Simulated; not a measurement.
A starting guess for ZrGe2:

```
CELL_PARAMETERS angstrom
      4.44603     0.00000     0.00000
     -2.22301     3.85037     0.00000
      0.00000     0.00000     4.81399
ATOMIC_POSITIONS crystal
  Zr 0.00000 0.00000 0.00000
  Ge 0.33333 0.66667 0.50000
  Ge 0.66667 0.33333 0.50000
```

Question: What pressure does DFT-PBE with PAW potentials find here?

Answer: -11.5 GPa.

Question: Cell and atoms are relaxed under the start's symmetry. What changes?

Answer: The volume shrinks by 29.5 % and the energy changes by -680 meV/atom; space group P6/mmm. Structure at the end of this first relaxation, on a coarse k-mesh:
```
CELL_PARAMETERS angstrom
      4.37725     0.00000     0.00000
     -2.18862     3.79081     0.00000
      0.00000     0.00000     3.50233
ATOMIC_POSITIONS crystal
  Zr 0.00000 0.00000 0.00000
  Ge 0.33333 0.66667 0.50000
  Ge 0.66667 0.33333 0.50000
```

The cell is a constructed one: a structure type filled with these elements; neither database checked (COD, Materials Project) lists it. COD files the formula under space group No. 63. Whether it is the stable phase at ambient conditions was not checked. The PBE relaxation kept the symmetry of its start; its stability against distortions is not shown here. The run is not spin-polarised.

Potentials: the earlier of the program's two PAW sets.
